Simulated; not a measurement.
Data:

NaPt$_{3}$O$_{4}$:
```yaml
crystal:
  lattice:
    - [5.67995, 0.00000, 0.00000]
    - [0.00000, 5.67995, 0.00000]
    - [0.00000, 0.00000, 5.67995]
  atoms:
    - { symbol: Na, position: [0.50000, 0.50000, 0.50000] }
    - { symbol: Na, position: [0.00000, 0.00000, 0.00000] }
    - { symbol: Pt, position: [0.75000, 0.00000, 0.50000] }
    - { symbol: Pt, position: [0.25000, 0.00000, 0.50000] }
    - { symbol: Pt, position: [0.50000, 0.25000, 0.00000] }
    - { symbol: Pt, position: [0.50000, 0.75000, 0.00000] }
    - { symbol: Pt, position: [0.00000, 0.50000, 0.25000] }
    - { symbol: Pt, position: [0.00000, 0.50000, 0.75000] }
    - { symbol: O, position: [0.75000, 0.25000, 0.25000] }
    - { symbol: O, position: [0.25000, 0.75000, 0.75000] }
    - { symbol: O, position: [0.25000, 0.25000, 0.75000] }
    - { symbol: O, position: [0.75000, 0.75000, 0.25000] }
    - { symbol: O, position: [0.25000, 0.75000, 0.25000] }
    - { symbol: O, position: [0.75000, 0.25000, 0.75000] }
    - { symbol: O, position: [0.75000, 0.75000, 0.75000] }
    - { symbol: O, position: [0.25000, 0.25000, 0.25000] }
```

This is the PBEsol-relaxed structure.

Q: All from the unnamed program at the PBEsol level (PAW), unless another level is named. Predict the electronic character.

A: metallic (no gap).

Q: And the formation energy from the elements (no fitted shifts)?

A: -0.77 eV/atom.

Q: What about the density of states at the Fermi level?

A: 0.20 states/eV per atom (mean over ±0.08 eV).

Q: Predict the gap with spin–orbit coupling.

A: none (metallic).

Space group Pm-3n. The workflow started from a Materials Project entry (that database holds measured and hypothetical structures alike); the Crystallography Open Database files this formula in space group No. 223, but the cells were not matched. Its standing as an ambient phase is unchecked. The cell was relaxed with PBEsol under the symmetry of its start; of distortions, only those at the zone centre were tested. No spin polarisation was allowed. The references are the lowest solids computed at this level, not always the standard phases (solids in place of the gases). Scalar-relativistic: spin–orbit coupling is off unless named, which matters more the heavier the elements.

Potentials: the earlier of the program's two PAW sets. The files were generated under PBE; for other functionals the program regenerates the frozen cores, and for LDA and PBEsol the local potential too.
